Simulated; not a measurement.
An input:

Input:
```yaml
crystal:
  lattice:
    - [-2.2068287597, 2.2068287597, 6.7957973847]
    - [2.2068287597, -2.2068287597, 6.7957973847]
    - [2.2068287597, 2.2068287597, -6.7957973847]
  atoms:
    - { symbol: Y, position: [0.0115774935, 0.0115774935, 0.0] }
    - { symbol: O, position: [0.4922005197, 0.9922005197, 0.5] }
    - { symbol: O, position: [0.9922005197, 0.4922005197, 0.5] }
    - { symbol: O, position: [0.1725527918, 0.1725527918, 0.0] }
    - { symbol: H, position: [0.8308069404, 0.8308069404, 0.0] }
    - { symbol: Ba, position: [0.3634481506, 0.3634481506, 0.0] }
    - { symbol: Ba, position: [0.6372135843, 0.6372135843, 0.0] }
kpoints:
  mp_grid: { grid: [9, 9, 9] }
basis: { xc_grid: 2 }
hamiltonian:
  xc: pbe
  pseudopotentials: { paw: { folder: ./paw }, kind: paw }
scf:
  occupations: { method: gaussian, width: 0.01 }
relax:
  f_tol: 0.01
  max_steps: 60
  cell: { stress_tol: 0.015 }
output: { eigenvalues: true }
```

Task: How many symmetry operations and irreducible k-points will the run report?

Result: 8 operations, 75 of 729 k-points.

Task: With a cutoff of 420 eV, how many plane waves at Γ?

Result: 2623.

It took roughly 4 core-minutes on shared server cores.

Space group I4mm. The start of the workflow was typed in or built on a structure type; neither database checked (COD, Materials Project) lists it. Its standing as an ambient phase is unchecked. The cell was relaxed with PBE under the symmetry of its start; whether a distortion lowers the energy is not shown. No spin polarisation was allowed. Spin–orbit coupling is left out wherever it is not named.

Potentials: the earlier of the program's two PAW sets.

The program is a plane-wave DFT code.
